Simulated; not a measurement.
BCl3 on the (110) surface of SiC, space group F-43m (No. 216), its top face closed with H, its bottom face closed with H (top face towards +c; held atoms: 1, 2, 3, 4, 5, 6, 7, 8, 9, 10, 11, 12, 13, 14, 15, 16), one molecule per 53.5 Å². Starting structure (flat, lowest atom B over a bridge H-H site; the molecule's atoms stand last):

```yaml
crystal:
  lattice:
    - [6.15000, 0.00000, 0.00000]
    - [0.00000, 8.69741, 0.00000]
    - [0.00000, 0.00000, 24.96401]
  atoms:
    - { symbol: Si, position: [0.25000, 0.75000, 0.36756] }
    - { symbol: Si, position: [0.25000, 0.25000, 0.36756] }
    - { symbol: Si, position: [0.75000, 0.75000, 0.36756] }
    - { symbol: Si, position: [0.75000, 0.25000, 0.36756] }
    - { symbol: C, position: [0.50000, 0.12500, 0.36756] }
    - { symbol: C, position: [0.50000, 0.62500, 0.36756] }
    - { symbol: C, position: [0.00000, 0.12500, 0.36756] }
    - { symbol: C, position: [0.00000, 0.62500, 0.36756] }
    - { symbol: Si, position: [0.50000, 0.50000, 0.42915] }
    - { symbol: Si, position: [0.50000, 0.00000, 0.42915] }
    - { symbol: Si, position: [0.00000, 0.50000, 0.42915] }
    - { symbol: Si, position: [0.00000, 0.00000, 0.42915] }
    - { symbol: C, position: [0.75000, 0.87500, 0.42915] }
    - { symbol: C, position: [0.75000, 0.37500, 0.42915] }
    - { symbol: C, position: [0.25000, 0.87500, 0.42915] }
    - { symbol: C, position: [0.25000, 0.37500, 0.42915] }
    - { symbol: Si, position: [0.75000, 0.24971, 0.49067] }
    - { symbol: Si, position: [0.75000, 0.74971, 0.49067] }
    - { symbol: Si, position: [0.25000, 0.24971, 0.49067] }
    - { symbol: Si, position: [0.25000, 0.74971, 0.49067] }
    - { symbol: C, position: [0.00000, 0.62519, 0.49082] }
    - { symbol: C, position: [0.00000, 0.12519, 0.49082] }
    - { symbol: C, position: [0.50000, 0.62519, 0.49082] }
    - { symbol: C, position: [0.50000, 0.12519, 0.49082] }
    - { symbol: Si, position: [0.00000, 0.99938, 0.55208] }
    - { symbol: Si, position: [0.00000, 0.49938, 0.55208] }
    - { symbol: Si, position: [0.50000, 0.99938, 0.55208] }
    - { symbol: Si, position: [0.50000, 0.49938, 0.55208] }
    - { symbol: C, position: [0.25000, 0.37779, 0.55138] }
    - { symbol: C, position: [0.25000, 0.87779, 0.55138] }
    - { symbol: C, position: [0.75000, 0.37779, 0.55138] }
    - { symbol: C, position: [0.75000, 0.87779, 0.55138] }
    - { symbol: H, position: [0.25000, 0.84782, 0.31801] }
    - { symbol: H, position: [0.25000, 0.34782, 0.31801] }
    - { symbol: H, position: [0.75000, 0.84782, 0.31801] }
    - { symbol: H, position: [0.75000, 0.34782, 0.31801] }
    - { symbol: H, position: [0.50000, 0.05282, 0.33136] }
    - { symbol: H, position: [0.50000, 0.55282, 0.33136] }
    - { symbol: H, position: [0.00000, 0.05282, 0.33136] }
    - { symbol: H, position: [0.00000, 0.55282, 0.33136] }
    - { symbol: H, position: [0.00000, 0.09680, 0.60179] }
    - { symbol: H, position: [0.00000, 0.59680, 0.60179] }
    - { symbol: H, position: [0.50000, 0.09680, 0.60179] }
    - { symbol: H, position: [0.50000, 0.59680, 0.60179] }
    - { symbol: H, position: [0.25000, 0.30529, 0.58759] }
    - { symbol: H, position: [0.25000, 0.80529, 0.58759] }
    - { symbol: H, position: [0.75000, 0.30529, 0.58759] }
    - { symbol: H, position: [0.75000, 0.80529, 0.58759] }
    - { symbol: B, position: [0.87500, 0.45104, 0.69473] }
    - { symbol: Cl, position: [0.04491, 0.61245, 0.69473] }
    - { symbol: Cl, position: [0.98772, 0.26630, 0.69473] }
    - { symbol: Cl, position: [0.59238, 0.47438, 0.69473] }
```

These are results of DFT PBE+D3(BJ), scalar-relativistic, plane waves, PAW, not measurements. Cutoff 420 eV; k points 3×2×1 on the computed 52-atom cell (Γ-centred); Gaussian smearing, width 0.05 eV; no spin polarisation. A dipole correction removes the field between periodic images along c.

E_ads is per molecule, from the clean relaxed slab and the free relaxed molecule; negative means bound; no zero-point or thermal terms, forces under 0.04 eV/Å, and the free molecule is spin-polarised where open-shell. Heights count from the highest slab atom.

**Question.** What does it relax to?

**Answer.** E_ads = -0.42 eV; the molecule stays whole. Final structure after 28 steps:

```yaml
crystal:
  lattice:
    - [6.15000, 0.00000, 0.00000]
    - [0.00000, 8.69741, 0.00000]
    - [0.00000, 0.00000, 24.96401]
  atoms:
    - { symbol: Si, position: [0.25000, 0.75000, 0.36756] }
    - { symbol: Si, position: [0.25000, 0.25000, 0.36756] }
    - { symbol: Si, position: [0.75000, 0.75000, 0.36756] }
    - { symbol: Si, position: [0.75000, 0.25000, 0.36756] }
    - { symbol: C, position: [0.50000, 0.12500, 0.36756] }
    - { symbol: C, position: [0.50000, 0.62500, 0.36756] }
    - { symbol: C, position: [0.00000, 0.12500, 0.36756] }
    - { symbol: C, position: [0.00000, 0.62500, 0.36756] }
    - { symbol: Si, position: [0.50000, 0.50000, 0.42915] }
    - { symbol: Si, position: [0.50000, 0.00000, 0.42915] }
    - { symbol: Si, position: [0.00000, 0.50000, 0.42915] }
    - { symbol: Si, position: [0.00000, 0.00000, 0.42915] }
    - { symbol: C, position: [0.75000, 0.87500, 0.42915] }
    - { symbol: C, position: [0.75000, 0.37500, 0.42915] }
    - { symbol: C, position: [0.25000, 0.87500, 0.42915] }
    - { symbol: C, position: [0.25000, 0.37500, 0.42915] }
    - { symbol: Si, position: [0.75004, 0.24968, 0.49075] }
    - { symbol: Si, position: [0.74989, 0.74978, 0.49072] }
    - { symbol: Si, position: [0.25008, 0.24945, 0.49061] }
    - { symbol: Si, position: [0.25024, 0.74974, 0.49064] }
    - { symbol: C, position: [0.00005, 0.62537, 0.49075] }
    - { symbol: C, position: [0.99996, 0.12513, 0.49090] }
    - { symbol: C, position: [0.50010, 0.62518, 0.49074] }
    - { symbol: C, position: [0.50016, 0.12512, 0.49090] }
    - { symbol: Si, position: [0.00024, 0.99912, 0.55223] }
    - { symbol: Si, position: [0.00042, 0.49863, 0.55159] }
    - { symbol: Si, position: [0.50004, 0.99912, 0.55220] }
    - { symbol: Si, position: [0.49978, 0.49965, 0.55207] }
    - { symbol: C, position: [0.25026, 0.37758, 0.55122] }
    - { symbol: C, position: [0.25018, 0.87757, 0.55130] }
    - { symbol: C, position: [0.74996, 0.37799, 0.55159] }
    - { symbol: C, position: [0.75015, 0.87753, 0.55155] }
    - { symbol: H, position: [0.24995, 0.84778, 0.31800] }
    - { symbol: H, position: [0.25000, 0.34775, 0.31800] }
    - { symbol: H, position: [0.75004, 0.84786, 0.31802] }
    - { symbol: H, position: [0.75000, 0.34787, 0.31803] }
    - { symbol: H, position: [0.50000, 0.05279, 0.33137] }
    - { symbol: H, position: [0.49997, 0.55286, 0.33136] }
    - { symbol: H, position: [0.00000, 0.05279, 0.33137] }
    - { symbol: H, position: [0.00004, 0.55280, 0.33137] }
    - { symbol: H, position: [0.00076, 0.09645, 0.60193] }
    - { symbol: H, position: [0.00192, 0.59769, 0.60103] }
    - { symbol: H, position: [0.49948, 0.09646, 0.60192] }
    - { symbol: H, position: [0.49798, 0.59823, 0.60130] }
    - { symbol: H, position: [0.24990, 0.30525, 0.58745] }
    - { symbol: H, position: [0.25048, 0.80509, 0.58749] }
    - { symbol: H, position: [0.75042, 0.30570, 0.58787] }
    - { symbol: H, position: [0.74998, 0.80528, 0.58784] }
    - { symbol: B, position: [0.04066, 0.58621, 0.69955] }
    - { symbol: Cl, position: [0.18182, 0.76102, 0.69847] }
    - { symbol: Cl, position: [0.18479, 0.41244, 0.69864] }
    - { symbol: Cl, position: [0.75809, 0.58508, 0.70621] }
```

Each end is the local minimum that its start leads to.

Wall time of the runs, where recorded: PBE+D3(BJ) cell relaxation (2 atoms), 2.2 s on 2 threads of Intel Xeon 6975P-C (Granite Rapids); PBE+D3(BJ) single point (3 runs, 4 to 52 atoms), 3 to 22 s each on 4 threads of Intel Xeon Platinum 8488C (Sapphire Rapids); PBE+D3(BJ) relaxation (3 runs, 48 to 52 atoms), 51 s to 17 min each on 4 threads of Intel Xeon Platinum 8488C (Sapphire Rapids). Launch command of the longest: `dft run input.yaml --threads 4 --pin off --max-ram 10240MiB --backend cpu --events-out ev --progress --plain --runs-dir out`. Each time covers all that its run computed. The hosts were shared, so the times are rough. The program was a development build.
